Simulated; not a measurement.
One crystal and one scan (generalised stacking-fault energy along a line) at two levels, PBEsol (plane waves to 420 eV, PAW, scalar-relativistic) and PBE (plane waves to 420 eV, PAW, scalar-relativistic), each from its own relaxed cell and on its own mesh. The cell shown is that of PBEsol.

Generalised stacking fault of hypothetical TeO2 (fluorite) on the {100} plane. The cell below holds the perfect crystal with the plane normal along z; tilting its third vector by the shift puts one fault into each cell, between planes 1.33 Å apart, at fixed cell height.

```
CELL_PARAMETERS angstrom
      3.76446     0.00000     0.00000
      0.00000     3.76446     0.00000
      1.88223     1.88223     7.98563
ATOMIC_POSITIONS crystal
  Te 0.00000 0.00000 0.91667
  Te 0.33333 0.33333 0.25000
  Te 0.66667 0.66667 0.58333
  O  0.91667 0.41667 0.08333
  O  0.25000 0.75000 0.41667
  O  0.58333 0.08333 0.75000
  O  0.41667 0.91667 0.08333
  O  0.75000 0.25000 0.41667
  O  0.08333 0.58333 0.75000
```

In-plane vectors a = (3.764, 0.000) Å, b = (0.000, 3.764) Å, area 14.17 Å². The shift is s times the vector a + b (length 5.324 Å), so s = 1 restores the start. The shift is rigid: no atom relaxes. γ = [E(shift) − E(0)] / area.

Energies are extrapolated to zero smearing. Spin-orbit coupling is left out, though Te is heavy. TeO2 was placed on the fluorite prototype; in this space group it isn't among the measured cells at hand, so it is a hypothetical phase, unless it forms under other conditions; the measured ambient cells at hand have space group No. 19 or 61 or 92. TeO2 was relaxed with its symmetry unable to fall. As the smearing reaches across the gap at some points, the k mesh leaves noise in γ, roughly 0.02 J/m² as judged from a few cases. Faults lie only 8.0 Å apart, and holding the cell height and the atoms raises γ above its relaxed value. Faults lie only 8.1 Å apart, and holding the cell height and the atoms raises γ above its relaxed value. Percentages come from the unrounded values. Both scans cover s from 0.000 to 0.917.

Results of PBEsol:

| Item | Result |
|---|---|
| Lattice constant a (Å) | 5.324 |
| Band gap of the relaxed cell, no spin-orbit coupling (eV) | 0.73 |
| Highest computed γ on the line (J/m²) | 2.05 |
| Steepest slope dγ/d(shift) before the first maximum (spline) (GPa) | 19 |
| Position of the highest point | s = 0.500 |
| Local minima between the ends | no computed point is one |

**Question.** Estimate the PBE values.

**Answer.** 
| quantity | PBE | PBEsol − PBE |
|---|---|---|
| Lattice constant a (Å) | 5.386 | -0.062 (-1.2 %) |
| Band gap of the relaxed cell, no spin-orbit coupling (eV) | 0.82 | -0.09 (-11 %) |
| Highest computed γ on the line (J/m²) | 1.99 | +0.06 (+3 %) |
| Steepest slope dγ/d(shift) before the first maximum (spline) (GPa) | 16 | +3 |

PBEsol gives the higher value for: highest computed γ on the line; steepest slope dγ/d(shift) before the first maximum. PBEsol gives the lower value for: lattice constant a; band gap of the relaxed cell, no spin-orbit coupling. Both give the same position of the highest point: s = 0.500.

(The slope of γ gives the shear force per area between the displaced halves; near zero shift its curvature is an elastic stiffness.)
